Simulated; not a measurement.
Te:
```
Te
1.0
    4.19446     0.00000     0.00000
   -2.09723     3.63251     0.00000
    0.00000     0.00000    34.00000
Te
3
Direct
  0.66667   0.33333   0.44671
  0.00000   0.00000   0.50000
  0.33333   0.66667   0.55329
```
Free-standing layer in the xy plane with vacuum along z and no interaction between images.

Relaxed with r²SCAN+D4. Special points in fractions of this cell's reciprocal vectors: Γ (0.000, 0.000, 0.000); M (0.500, 0.000, 0.000); K (0.333, 0.333, 0.000).

Task: List the band energies nearest the valence-band maximum at these points for r²SCAN+D4 in a plane-wave PAW code.

Result: In eV from the valence-band maximum; about four levels below and three above (degenerate sets whole), none deeper than 8.9 eV; points with the same levels are listed once.

```tsv
k	below	above
Γ	-2.45 -2.45 -0.87 -0.52 -0.52	0.86 1.37 1.37
M	-3.72 -1.78 -1.15 -0.86	1.43 2.25 2.66
K	-4.70 -4.70 -1.50 -1.50 -0.65	2.25 2.25 2.63
```

Space group P-3m1 (α-tellurene (1T)-type). The layer was typed in or built on a layer type; whether it exists free-standing was not checked. The cell was relaxed with r²SCAN+D4 under the symmetry of its start; its stability against distortions is not shown here. Scalar-relativistic: spin–orbit coupling is off unless named, which matters more the heavier the elements.

Potentials: the later of the program's two PAW sets.
